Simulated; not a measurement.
Crystals of one structure type (CsCl type), relaxed and computed with plane-wave PAW PBEsol.

```json
[
 {"crystal": "SiGe", "a (Å)": "3.197", "ΔH_f (eV/atom)": "0.41", "B₀ by P(V) fit (GPa)": "85.1", "spin order, net moment (μB/atom)": "not spin-polarised"},
 {"crystal": "MnGe", "a (Å)": "2.894", "ΔH_f (eV/atom)": "0.04", "B₀ by P(V) fit (GPa)": "188", "spin order, net moment (μB/atom)": "ferromagnetic; net 0.43"},
 {"crystal": "NiGe", "a (Å)": "2.929", "ΔH_f (eV/atom)": "-0.12", "B₀ by P(V) fit (GPa)": "154", "spin order, net moment (μB/atom)": "moments vanished"},
 {"crystal": "GePd", "a (Å)": "3.118", "ΔH_f (eV/atom)": "-0.30", "B₀ by P(V) fit (GPa)": "142", "spin order, net moment (μB/atom)": "not spin-polarised"},
 {"crystal": "GePt", "a (Å)": "3.142", "ΔH_f (eV/atom)": "-0.16", "B₀ by P(V) fit (GPa)": "171", "spin order, net moment (μB/atom)": "not spin-polarised"}
]
```

Spin orders computed, not proven ground states: MnGe, CsCl type ferromagnetic. Constructed cells (a structure type filled with these elements, in neither database checked): SiGe, CsCl type; MnGe, CsCl type; NiGe, CsCl type; GePd, CsCl type; GePt, CsCl type. Began spin-polarised and lost the moments: NiGe, CsCl type. Unstable against the elements at this level (ΔH_f above zero): SiGe, CsCl type; MnGe, CsCl type (slightly). All cells were relaxed under the symmetry of their starts (and spin orders); stability against distortions was not tested throughout. Named crystals with no word on spin ran without spin polarisation. Scalar-relativistic: spin–orbit coupling is off unless named, which matters more the heavier the elements.

Potentials: the earlier of the program's two PAW sets. The files were generated under PBE; for other functionals the program regenerates the frozen cores, and for LDA and PBEsol the local potential too.

Formation energies count from the lowest solids of the elements computed at the same level, not from gases.
